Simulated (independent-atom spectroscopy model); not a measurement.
## Gd₃Co: electron backscattering and penetration

Material: Gd₃Co, density 8.293 g/cm³ (from a cell in the Crystallography Open Database). Simulated by single-scattering Monte Carlo in a thick homogeneous target (6000 tracks per energy, so values carry statistical noise): Dirac partial-wave elastic cross sections of free atoms and continuous slowing down by the Joy-Luo formula, without straggling or secondary electrons. Tracks are followed down to 3 % of the beam energy or 100 eV, whichever is larger.

Beam tilt 0° from the normal.

```
beam (keV)  backscatter coefficient  mean exit energy / beam energy  depth holding 99 % of tracks (nm)  median deposition depth (nm)  radius holding 90 % of exits (nm)
         2                     0.41                            0.73                                 43                            12                                 19
         7                     0.41                            0.74                                240                            68                                120
        15                     0.43                            0.76                                740                           220                                370
```

Run: 0.93 s of CPU time on 1 thread of Intel(R) Xeon(R) Processor @ 2.60GHz (shared host), peak memory 0.87 GiB.
